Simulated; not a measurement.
**Is this Ga2SnO3 stable against decomposition?**

Level of theory: DFT PBE, scalar-relativistic, plane waves, PAW. Settings: cutoff 420 eV, Γ-centred meshes spaced at most about 0.3 Å⁻¹, and about 0.25 Å⁻¹ or finer for metals (2π included), Gaussian smearing. No spin polarisation.

Energies over the elements count from the elements' standard structures at the same level (O₂ as a molecule), with no fitted energy shifts. The references include grey tin.

All energies are static (0 K, no zero-point motion). No dispersion correction is applied, so the spacing and binding between layers, chains or molecules are poorly described (Ga2SnO3 P-3m1).

The competitors are the elements and 10 reference phases of this chemical system (from databases or known types, among them Ga2O, Ga2O3, Ga3Sn, GaO, GaSn3, Sn2O, Sn3O, Sn3O4), relaxed at the same level; other known phases may be missing.

The candidate was reached from: NaFe2O3 type (P-3m1).

```cif
data_structure
_symmetry_space_group_name_H-M 'P-3m1'
_symmetry_Int_Tables_number 164
_cell_length_a 3.0483
_cell_length_b 3.0483
_cell_length_c 12.8550
_cell_angle_alpha 90.000
_cell_angle_beta 90.000
_cell_angle_gamma 120.000
_cell_volume 103.44
loop_
_atom_site_label
_atom_site_type_symbol
_atom_site_symmetry_multiplicity
_atom_site_Wyckoff_symbol
_atom_site_fract_x
_atom_site_fract_y
_atom_site_fract_z
_atom_site_occupancy
Ga1 Ga 2 d 0.33333 0.66667 0.10980 1
Sn1 Sn 1 b 0.00000 0.00000 0.50000 1
O1 O 2 d 0.33333 0.66667 0.83270 1
O2 O 1 a 0.00000 0.00000 0.00000 1
```

The lowest competing mixture at this composition:

```tsv
phase	space group	source	share of atoms	ΔE_f (eV/atom)
Sn	-	element	0.1667	0.000
Ga2O3	C2/m (No. 12)	Materials Project	0.8333	-1.823
```

**Question.** What are the hull's energy here, the candidate's formation energy and its margin?

**Answer.** The hull lies at -1.519 eV/atom, the weighted sum of the last column. The candidate has -1.296 eV/atom, which is 0.22 eV/atom above it. The candidate matches no cell in the subsets of the Crystallography Open Database and the Materials Project at hand. The margin is far too high for a likely synthesis.
